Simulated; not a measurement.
A bilayer cut from bulk TiS2 (CdI2 type), in the bulk's stacking and in-plane cell, with 15 Å of vacuum. The upper layer (atoms 4 to 6) slides over the lower.

```yaml
crystal:
  lattice:
    - [3.36059, 0.00000, 0.00000]
    - [1.68029, 2.91036, 0.00000]
    - [0.00000, 0.00000, 23.37827]
  atoms:
    - { symbol: S, position: [0.66667, 0.66667, 0.31939] }
    - { symbol: Ti, position: [0.00000, 0.00000, 0.38086] }
    - { symbol: S, position: [0.33333, 0.33333, 0.44192] }
    - { symbol: S, position: [0.66667, 0.66667, 0.55808] }
    - { symbol: Ti, position: [0.00000, 0.00000, 0.61914] }
    - { symbol: S, position: [0.33333, 0.33333, 0.68061] }
```

In-plane vectors a = (3.361, 0.000) Å, b = (1.680, 2.910) Å, area 9.78 Å². The shift is s times the vector a (length 3.361 Å), so s = 1 restores the start. Atoms relax along the normal only. γ = [E(shift) − E(0)] / area.

All values below come from PBE-D3(BJ) (plane waves to 420 eV, PAW, scalar-relativistic). k mesh 16×16×1 (Γ-centred), Fermi-Dirac smearing 0.05 eV. Energies are extrapolated to zero smearing. At this level the bands of TiS2 touch or barely overlap. TiS2 is run without spin polarisation. TiS2 was relaxed with its symmetry unable to fall. γ is measured from zero shift. The last digit holds for this mesh only.

```csv
s,γ (mJ/m²)
0.000,0
0.083,13
0.167,44
0.250,78
0.333,104
0.417,121
0.500,126
0.583,121
0.667,104
0.750,78
0.833,44
0.917,13
```

**Question.** Does γ have a local minimum between the ends of the line, and at which s?

**Answer.** No computed point is one.

**Question.** By a periodic cubic spline through the points, what shear stress does the steepest rise of γ from s = 0 correspond to?

**Answer.** 1.2 GPa. A slope of 1 mJ/m² per Å is 0.01 GPa.

(The slope of γ gives the shear force per area between the displaced halves; near zero shift its curvature is an elastic stiffness.)
